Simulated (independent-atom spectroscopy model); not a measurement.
## X-ray reflectivity of IrO₂ / SrTiO₃

Model calculation of the specular X-ray reflectivity by Parratt recursion with Névot-Croce roughness and Henke factors; no beam divergence or background; θ is the grazing angle of incidence, not 2θ. Photon energy 10000 eV; layers from the top.

```
 layer  density (g/cm³)  thickness (nm)  roughness of its top (nm)
  IrO₂            11.17            6.66                       0.58
SrTiO₃             5.12       substrate                       0.21
```

| θ (°) | log₁₀ R |
| --- | --- |
| 0.1 | -0.02 |
| 0.15 | -0.03 |
| 0.2 | -0.04 |
| 0.25 | -0.08 |
| 0.3 | -0.27 |
| 0.35 | -0.48 |
| 0.4 | -0.73 |
| 0.45 | -1.05 |
| 0.5 | -1.45 |
| 0.55 | -1.95 |
| 0.6 | -2.60 |
| 0.65 | -2.99 |
| 0.7 | -2.75 |
| 0.75 | -2.58 |
| 0.8 | -2.54 |
| 0.85 | -2.60 |
| 0.9 | -2.73 |
| 0.95 | -2.96 |
| 1 | -3.28 |
| 1.05 | -3.77 |
| 1.1 | -4.65 |
| 1.15 | -4.74 |
| 1.2 | -4.10 |
| 1.25 | -3.85 |
| 1.3 | -3.75 |
| 1.35 | -3.76 |
| 1.4 | -3.86 |
| 1.45 | -4.03 |
| 1.5 | -4.30 |
| 1.55 | -4.70 |
| 1.6 | -5.31 |
| 1.65 | -5.63 |
| 1.7 | -5.15 |
| 1.75 | -4.86 |
| 1.8 | -4.73 |
| 1.85 | -4.70 |
| 1.9 | -4.75 |
| 1.95 | -4.86 |
| 2 | -5.03 |
| 2.05 | -5.24 |

The reflectivity stays below one half from 0.35° on. Away from its ends the grid shows 3 minima deeper than 0.02 in log₁₀ R, and log₁₀ R is -5.2 at 2.05°.
